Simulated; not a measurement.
LiGaO₂:
```cif
data_Ga3Li3O6
_chemical_formula_sum 'Ga3 Li3 O6'
_space_group_name_H-M_alt 'R-3m :H'
_space_group_IT_number 166
_space_group_name_Hall '-R 3 2"'
_cell_length_a 2.90638
_cell_length_b 2.90638
_cell_length_c 14.42113
_cell_angle_alpha 90.000
_cell_angle_beta 90.000
_cell_angle_gamma 120.000
loop_
_atom_site_label
_atom_site_type_symbol
_atom_site_symmetry_multiplicity
_atom_site_Wyckoff_symbol
_atom_site_fract_x
_atom_site_fract_y
_atom_site_fract_z
_atom_site_occupancy
Ga1 Ga 3 a 0.00000 0.00000 0.00000 1
Li1 Li 3 b 0.00000 0.00000 0.50000 1
O1 O 6 c 0.00000 0.00000 0.25884 1
```
(The calculation used a cell of 4 atoms; values per cell refer to that cell.)

Relaxed at zero pressure with DFT-HSE06 with PAW potentials.

**Question.** The volume is lowered by 9 % and shape and atoms relax at that volume. What pressure results, and how do the axes share the change?

**Answer.** 15.6 GPa; a -2.3 %, b -2.3 %, c -4.6 %; the energy rises by 35 meV/atom.

**Question.** The gap sampled on the k-mesh is 5.96 eV before. And after?

**Answer.** 6.71 eV.

**Question.** Give the new structure.

**Answer.** 
Space group R-3m, hexagonal axes (No. 166); a = 2.8393 Å, b = 2.8393 Å, c = 13.7508 Å, α = 90.00°, β = 90.00°, γ = 120.00°

```json
[
 {"atom": "Ga", "site": "3a", "symmetry": "-3m", "x": "0.0000", "y": "0.0000", "z": "0.0000"},
 {"atom": "Li", "site": "3b", "symmetry": "-3m", "x": "0.0000", "y": "0.0000", "z": "0.5000"},
 {"atom": "O", "site": "6c", "symmetry": "3m", "x": "0.0000", "y": "0.0000", "z": "0.2555"}
]
```

The phase is kept; no other phase was compared at this pressure.

A made-up cell: these elements were put on the sites of a structure type; the Crystallography Open Database copy checked does not list it. COD files the formula under space group No. 33, so this cell is another polymorph or a model. Whether it is the stable phase at ambient conditions was not checked. The HSE06 relaxation kept the symmetry of its start; whether a distortion lowers the energy is not shown. Spin–orbit coupling is left out wherever it is not named.

Potentials: the later of the program's two PAW sets.
